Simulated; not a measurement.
## Property card for ScGe

ScGe:
```
ScGe
1.0
    2.00763    -5.04284     0.00000
    2.00763     5.04284     0.00000
    0.00000     0.00000     3.76312
Sc Ge
2 2
Direct
  0.86342   0.13658   0.25000
  0.13658   0.86342   0.75000
  0.58961   0.41039   0.25000
  0.41039   0.58961   0.75000
```

Space group Cmcm (No. 63); conventional cell a = 4.0153 Å, b = 10.0857 Å, c = 3.7631 Å, α = β = γ = 90.00°.

Method: r²SCAN in a plane-wave PAW code. Geometry: relaxed at this level of theory. Other levels are named where they apply.

**Cell and energy**

```yaml
volume_per_atom: 19.05 Å³
density: 5.13 g/cm³
Formation energy from the elements (no fitted shifts): -0.92 eV/atom
```

**Electronic structure**

```yaml
electronic_character: metallic (no gap)
Density of states at the Fermi level: 0.48 states/eV per atom (mean over ±0.08 eV)
Gap with spin–orbit coupling: none (metallic)
```

**Mechanics**

```yaml
Bulk modulus (Birch–Murnaghan fit): 97.0 GPa
Pressure derivative B′: 4.2
```

**Phonons**

```yaml
highest_zone_centre_frequency: 267 cm⁻¹
zone_centre_stability: no imaginary mode at Γ
```

The first step of the workflow began from a Materials Project structure, measured or hypothetical; the Crystallography Open Database copy checked does not list it. Whether it is the stable phase at ambient conditions was not checked. The r²SCAN relaxation kept the symmetry of its start. No spin polarisation was allowed. As this level gives no gap, phonon frequencies hold no LO–TO term and depend on the k-mesh and smearing (Fermi–Dirac, 0.1 eV here). The references are the lowest solids computed at this level, not always the standard phases. Scalar-relativistic: spin–orbit coupling is off unless named, which matters more the heavier the elements.

Potentials: the later of the program's two PAW sets.
